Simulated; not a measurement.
# Is this NaSr stable against decomposition?

Theory: DFT PBE, scalar-relativistic, plane waves, PAW. Settings: cutoff 420 eV, Γ-centred meshes spaced at most about 0.3 Å⁻¹, and about 0.25 Å⁻¹ or finer for metals (2π included), Gaussian smearing. No spin polarisation.

Energies over the elements count from the elements' standard structures at the same level, with no fitted energy shifts.

Temperature and zero-point effects are left out.

The competitors are the elements and 1 reference phase of this chemical system (from databases or known types: NaSr3), relaxed at the same level; other known phases may be missing.

The candidate was reached from: close-packed layers stacked AB, repeated with a shift to C.

```cif
data_structure
_symmetry_space_group_name_H-M 'P 1'
_symmetry_Int_Tables_number 1
_cell_length_a 6.9325
_cell_length_b 6.9325
_cell_length_c 6.9325
_cell_angle_alpha 34.867
_cell_angle_beta 34.867
_cell_angle_gamma 34.867
_cell_volume 97.20
loop_
_atom_site_label
_atom_site_type_symbol
_atom_site_fract_x
_atom_site_fract_y
_atom_site_fract_z
_atom_site_occupancy
Na1 Na 0.00000 0.00000 0.00000 1
Sr1 Sr 0.50000 0.50000 0.50000 1
```

Task: Is it stable, and against what?

Result: Not stable. Its formation energy is 0.071 eV/atom. The lowest competing mixture at this composition is this:

```
phase  space group   source  share of atoms  ΔE_f (eV/atom)
   Na            -  element          0.5000         -0.0014
   Sr            -  element          0.5000           0.000
```

The lowest database cell of Na (-0.0014) lies slightly below the reference, hence the non-zero entry.

The mixture lies at -0.001 eV/atom, and the candidate lies 72 meV/atom above it. The candidate matches no cell in the subsets of the Crystallography Open Database and the Materials Project at hand. It is metastable at best. Whether it is a true minimum wasn't tested by phonons. It has the CuPt (L1_1) type.
